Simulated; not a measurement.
A slice through MgSe (wurtzite). The slice is one period of a (1 -1 0 0) plane (indices of the conventional cell) through atoms, with edges u (4.22 Å) and v (6.78 Å, at 90° to u); positions are given as fractions (u, v).

Level of theory: PBEsol (plane waves to 420 eV, PAW, scalar-relativistic). k mesh 9×9×5. Inside the PAW spheres the values are not all-electron values, and peaks at nuclei hang on which shells count as valence. MgSe was relaxed with its symmetry unable to fall. This structure of MgSe comes from the Materials Project and wasn't matched to a measured cell, so whether it has been observed is unchecked; the measured ambient cells at hand have space group No. 225.

```
|@@%%**++==--::........::--==++**%%|
|##**++==--::::..    ..::::--==++**|
|++++====--::..        ..::--====++|
|======--::::..        ..::::--====|
|------::::..            ..::::----|
|----::::....            ....::::--|
|--::::......            ......::::|
|++==--::......        ......::--==|
|####++::....................::++##|
|@@%%**--::..::::::::::::..::--**%%|
|@@%%**--::::::::::::::::::::--**%%|
|%%##++--::::::::----::::::::--++##|
|**++--::::::::--------::::::::--++|
|::::::::::::::--------::::::::::::|
|........::::::--------::::::......|
|    ......::::::::::::::::......  |
|        ....::::::::::::....      |
|          ................        |
|            ............          |
|              ........            |
|........                    ......|
|::::::........        ........::::|
|----::::::......    ......::::::--|
|====----::::............::::----==|
|++++====--::::........::::--====++|
|##**++==----::........::----==++**|
|@@%%**++==--::........::--==++**%%|
|@@@@##++==--::........::--==++##@@|
```
Scale: ten equal steps from -1.66 (start of ' ') to 1.66 (end of '@'), in the order ' .:-=+*#%@'. Values: log₁₀ of the valence density in e/Å³. The map has 17 points along u (two characters each, u = 0 at the left) and 28 along v (v = 0 in the bottom row). The scale is logarithmic, as a density can span decades between atoms and voids.

**Question.** Locate and name the atoms in the plane.

**Answer.** Mg at (0.00, 0.62); Se at (0.00, 0.00).
